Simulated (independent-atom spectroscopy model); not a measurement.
## Angle-resolved photoemission from 0.99 nm ZrO₂ on SiO₂

Model calculation of the angle-resolved photoelectron peak ratio of a uniform film on a substrate, with effective attenuation lengths from TPP-2M inelastic mean free paths (nominal band gaps) corrected for elastic scattering by the single-scattering albedo, Dirac-Hartree-Slater cross sections, magic-angle geometry in the dipole approximation. Angles are from the surface normal. Film ZrO₂ (5.24 g/cm³) on SiO₂ (2.2 g/cm³), photon energy 5414.7 eV, peaks Zr 2p3/2 (film) and Si 1s (substrate).

Attenuation lengths: 4.59 nm for the film peak in the film, 5.07 nm for the substrate peak in the film and 8.08 nm in the substrate.

The ratio is R = R∞·[1 − exp(−d/(L_f cos θ))]/exp(−d/(L_s cos θ)), with L_f and L_s the first two lengths and R∞ = 1.745 the ratio of the bulk signals, which holds the third.

```csv
emission angle (°),film/substrate ratio
0,0.412
10,0.419
20,0.441
30,0.482
40,0.553
45,0.605
50,0.674
55,0.769
```
